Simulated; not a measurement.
**Computed properties of GaAs**

GaAs:
```
CELL_PARAMETERS angstrom
      3.99431     0.00000     0.00000
     -1.99715     3.45917     0.00000
      0.00000     0.00000    13.10420
ATOMIC_POSITIONS crystal
  Ga 0.66667 0.33333 0.99987
  As 0.66667 0.33333 0.18776
  Ga 0.00000 0.00000 0.25038
  As 0.00000 0.00000 0.43699
  Ga 0.33333 0.66667 0.49987
  As 0.33333 0.66667 0.68776
  Ga 0.00000 0.00000 0.75038
  As 0.00000 0.00000 0.93699
```

Space group P6_3mc (No. 186); conventional cell a = 3.994 Å, b = 3.994 Å, c = 13.104 Å, α = 90.00°, β = 90.00°, γ = 120.00°.

Method: DFT-PBEsol with PAW potentials. Structure relaxed to zero pressure with the same functional. Other levels are named where they apply.

### Cell and energy

* **Volume per atom**: 22.63 Å³
* **Density**: 5.31 g/cm³
* **Formation energy from the elements (no fitted shifts)**: -30 kJ/mol-atom

### Electronic structure

- Band gap: 0.43 eV (direct)
- Valence-band maximum: at Γ
- Conduction-band minimum: at Γ
- Electron effective mass: 0.027 mₑ (isotropic)
- Electron effective mass with spin–orbit coupling: 0.024, 0.024, 0.026 mₑ (principal values)
- Hole effective mass, band 1 of 2 at the edge: 0.95 along x, 0.81 along z (mₑ)
- Hole effective mass, band 2 of 2 at the edge: 0.026 along x, 0.81 along z (mₑ)
- Hole effective mass with spin–orbit coupling: 0.039, 0.039, 0.80 mₑ (principal values)
- HSE06 gap on the PBEsol cell: 1.41 eV
- Gap with spin–orbit coupling: 0.32 eV

### Mechanics

- Bulk modulus (Birch–Murnaghan fit): 688 kbar
- Pressure derivative B′: 4.8
- Elastic constants (relaxed ions, GPa): C11 = 132, C12 = 44.7, C13 = 30.6, C33 = 149, C44 = 36.3
- Mechanical stability: stable (all eigenvalues of C positive)
- Hill bulk and shear moduli: 69.4 and 43.0 GPa
- Young's modulus: 107 GPa
- Poisson's ratio: 0.24
- Debye temperature from the elastic constants: 333 K
- Piezoelectric stress constants (proper, relaxed ions, C/m²): e15 = e24 = 0.12, e31 = e32 = 0.10, e33 = -0.29

### Phonons

Highest zone-centre frequency (without LO–TO term): 8.03 THz
Zone-centre stability: no imaginary mode at Γ

The start of the workflow was typed in or built on a structure type; the Crystallography Open Database copy checked does not list it. It is not the phase usual at ambient conditions (space group No. 216). The cell was relaxed with PBEsol under the symmetry of its start. Signs of piezoelectric constants follow the polarity of the cell as given. The references are the lowest solids computed at this level, not always the standard phases. Scalar-relativistic: spin–orbit coupling is off unless named, which matters more the heavier the elements.

Potentials: the later of the program's two PAW sets.
